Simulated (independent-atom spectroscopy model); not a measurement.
Model calculation of the angle-resolved photoelectron peak ratio of a uniform film on a substrate, with effective attenuation lengths from TPP-2M inelastic mean free paths (nominal band gaps) corrected for elastic scattering by the single-scattering albedo, Dirac-Hartree-Slater cross sections, magic-angle geometry in the dipole approximation. Angles are from the surface normal. Film W (17.2 g/cm³) on Si (2.33 g/cm³), photon energy 1486.7 eV, peaks W 4d5/2 (film) and Si 2s (substrate).

Attenuation lengths: 1.36 nm for the film peak in the film, 1.44 nm for the substrate peak in the film and 2.75 nm in the substrate.

Question: The model is R = R∞·[1 − exp(−d/(L_f cos θ))]/exp(−d/(L_s cos θ)), with L_f and L_s the lengths of the film and substrate peaks in the film, and R∞ = 5.636 the ratio of the two bulk signals. How thick is the film?

```tsv
emission angle (°)	film/substrate ratio
0	13.0
10	13.4
20	14.5
30	16.8
40	21.1
45	24.7
50	30.2
55	38.9
```

Answer: d = 1.7 nm. At normal emission 1 − exp(−d/L_f) = 0.713 and exp(−d/L_s) = 0.308, which gives R ≈ 13.0.
